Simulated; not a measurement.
Consider the following.

Cs2RbAsF6:
```cif
data_AsCs2F6Rb
_chemical_formula_sum 'Cs2 Rb1 As1 F6'
_space_group_name_H-M_alt 'P 1'
_space_group_IT_number 1
_cell_length_a 6.66868
_cell_length_b 6.66868
_cell_length_c 6.66868
_cell_angle_alpha 60.000
_cell_angle_beta 60.000
_cell_angle_gamma 60.000
loop_
_space_group_symop_operation_xyz
  'x, y, z'
loop_
_atom_site_label
_atom_site_type_symbol
_atom_site_fract_x
_atom_site_fract_y
_atom_site_fract_z
_atom_site_occupancy
Cs1 Cs 0.75000 0.75000 0.75000 1
Cs2 Cs 0.25000 0.25000 0.25000 1
Rb1 Rb 0.50000 0.50000 0.50000 1
As1 As 0.00000 0.00000 0.00000 1
F1 F 0.78191 0.21809 0.21809 1
F2 F 0.21809 0.78191 0.78191 1
F3 F 0.21809 0.78191 0.21809 1
F4 F 0.78191 0.21809 0.78191 1
F5 F 0.21809 0.21809 0.78191 1
F6 F 0.78191 0.78191 0.21809 1
```

This is the r²SCAN-relaxed structure.

Question: All from r²SCAN (plane waves, PAW), unless another level is named. Estimate the Bader charges.

Answer: Cs +0.93, Rb +0.90, As +2.02, F -0.79 e.

Space group Fm-3m. The workflow started from a Materials Project entry (that database holds measured and hypothetical structures alike); the Crystallography Open Database copy checked does not list it. Its standing as an ambient phase is unchecked. The r²SCAN relaxation kept the symmetry of its start; its stability against distortions is not shown here. Scalar-relativistic: spin–orbit coupling is off unless named, which matters more the heavier the elements.

Potentials: the later of the program's two PAW sets.
